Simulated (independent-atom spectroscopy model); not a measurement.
## Ion backscattering of TePdI

Material: TePdI, density 6.543 g/cm³ (from a DFT-relaxed cell). Simulated ion backscattering from a thin film (Rutherford cross sections with L'Ecuyer screening, mean atomic weights, no energy loss or resonances); ideal resolution, and atoms about as light as the ion give no peak.

Input settings:

```yaml
task: "rbs"
elements: ["Te", "Pd", "I"]
counts: [1, 1, 1]
density: 6.543   # g/cm^3
ion: "H"
ion_energy: 0.1   # MeV
scattering_angle: 120   # deg
```

Conditions: 0.1 MeV ¹H ions, scattering angle 120°.

| energy (keV) | assignment | relative intensity | kinematic factor | cross section (b/sr) |
| --- | --- | --- | --- | --- |
| 97.2 | Pd | 76.7 | 0.9720 | 448 |
| 97.6 | I | 100.0 | 0.9765 | 583 |
| 97.7 | Te | 96.5 | 0.9766 | 563 |
